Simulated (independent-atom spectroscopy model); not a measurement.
# Rb₇Th₂P₆Se₂₁: electron-excited X-ray lines

Material: Rb₇Th₂P₆Se₂₁, density 4.033 g/cm³ (from a DFT-relaxed cell). Calculated thin-foil intensities (RBEB ionisation, xraylib yields and rates) for an ideal detector. Only a fixed set of main lines is modelled (Kα, Kβ; from Sc Lℓ, Lη, Lα, Lβ1-4,6,15, Lγ1-3; from Gd Mα and Mβ, which are rough), and Siegbahn partners within 80 eV are merged at their weighted mean. Lines under 0.5 % are left out.

Input settings:

```yaml
task: "edx"
elements: ["Rb", "Th", "P", "Se"]
counts: [7, 2, 6, 21]
density: 4.033   # g/cm^3
beam_energy: 100.0   # keV
range_end: 10   # keV
```

Conditions: 100 keV beam, spectrum up to 10 keV.

```
energy (keV)  assignment  relative intensity
       1.204       Se Lℓ                 4.5
       1.245       Se Lη                 1.7
       1.379    Se Lα1,2               100.0
       1.419      Se Lβ1                42.7
       1.482       Rb Lℓ                 1.4
       1.490    Se Lβ3,4                 5.9
       1.542       Rb Lη                0.52
       1.694    Rb Lα1,2                34.2
       1.752      Rb Lβ1                14.7
       1.823    Rb Lβ3,4                 2.0
       2.010     P Kα1,2                25.0
       2.136     P Kβ1,3                 1.1
       2.996    Th Mα1,2                16.4
       3.147       Th Mβ                 9.5
```

Task: How do the shares of the listed intensity compare with the atomic fractions?

Result: Se: 59.6 % of the intensity, 58.3 % of the atoms; Rb: 20.4 % of the intensity, 19.4 % of the atoms; P: 10.1 % of the intensity, 16.7 % of the atoms; Th: 10.0 % of the intensity, 5.6 % of the atoms. Ionisation cross sections and fluorescence yields differ from line to line.
